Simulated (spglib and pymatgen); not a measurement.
Space group I4/mmm (No. 139); a = 2.9285 Å, b = 2.9285 Å, c = 10.6477 Å, α = 90.00°, β = 90.00°, γ = 90.00°

```
atom  site  symmetry       x       y       z
----  ----  --------  ------  ------  ------
Ti      4e       4mm  0.0000  0.0000  0.3386
Cu      2a     4/mmm  0.0000  0.0000  0.0000
```

Q: How many optical modes are there at Γ, of which symmetry, and which show in IR and Raman spectra?

A: Point group 4/mmm, 3 atoms in the primitive cell, 9 modes. Γ = A1g + Eg + 2A2u + 2Eu. Acoustic: A2u + Eu. IR active: A2u + Eu. Raman active: A1g + Eg. Silent: none. (Labels as in phonopy's character tables, standard setting.)

The structure is the DFT-relaxed one (GGA, GGA+U or r2SCAN) of Materials Project entry mp-742. By spglib and pymatgen, symprec 0.01 Å.
